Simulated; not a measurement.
# Th3Au in the antiAuCu3 structure

The computed numbers are results of PBEsol, scalar-relativistic (no spin polarisation) in a plane-wave PAW code at 420 eV, Γ-centred 8×8×8 mesh, 0.05 eV Gaussian smearing; PAW files: the program's generated set soft_2.

```
Th Au
1.0
     4.77429    0.00000    0.00000
     0.00000    4.77429    0.00000
     0.00000    0.00000    4.77429
Th Au
3 1
Direct
  0.00000 0.50000 0.50000
  0.50000 0.50000 0.00000
  0.50000 0.00000 0.50000
  0.00000 0.00000 0.00000
```

The start was a prototype's sites filled with these elements, not a measured cell.

Path: Γ–X–M–Γ–R–X | R–M, with Γ = (0.000, 0.000, 0.000), X = (0.000, 0.500, 0.000), M = (0.500, 0.500, 0.000), R = (0.500, 0.500, 0.500) in reciprocal vectors of the calculation's cell.

Is it a metal or an insulator, and if it has a gap, where are the band edges on this path?

A metal: bands cross the Fermi level.

Bands as a text map, energy in eV from the Fermi level (dashes), each leg drawn with the same width:
```
  2.75 |***     ******************     ****     *****
  2.50 |   *****************   **   ** ********   ***
  2.25 |     ********* ***       *** *** ***  *****  
  2.00 |***** * *****   ***********    ** *          
  1.75 | ** ** * ** ****** ** ** ********************
  1.50 |   ** ***  *********   ***** *******  *   ***
  1.25 |**   *********** **************    **********
  1.00 |  ************  * * * *   *   ******   **    
  0.75 |**  *** * *****    ****  * *** * ** *** *****
  0.50 |     *****     * * *     * ******* *****     
  0.25 |    *    **  * **        ***  *** *    *     
  0.00 |---*------***-----*----**-----*-**------*----
 -0.25 |***        *******  *** *     ****       * **
 -0.50 | **  ****  *** *  ***  *          **      *  
 -0.75 |   **    **  **   **   ****    * **      * **
 -1.00 |****      **   ********   *   *         *    
 -1.25 |  ***    * ****** **  **   *     *     *  ***
 -1.50 |    *****  *** * *          ***** ******** * 
 -1.75 |         **   *         ** *  *  *          *
 -2.00 |     ****  *    *              ** **         
 -2.25 |                          *                  
 -2.50 |          *      *               *           
 -2.75 |     **  *               *                   
 -3.00 |    *  **         *     *         **         
 -3.25 |                       *                     
 -3.50 |   *               *                         
 -3.75 |  *    **********     *          ***       **
 -4.00 |**    ********** *  **  ********* ***********
        Γ      X      M      Γ      R      XR       M
```

The calculation's cell holds 55 valence electrons, an odd number. Without magnetic order each band takes two, so one stays part-filled and the crystal must be a metal. (Only strong correlation, outside this picture, could make a Mott insulator of it.)

Scalar-relativistic only: spin–orbit splittings of the heavy atoms' levels are missing.

Run time: the PBEsol single point behind this (4 atoms in its input) needed 17 s of wall time on 4 threads (processor not recorded). The program was a development build.
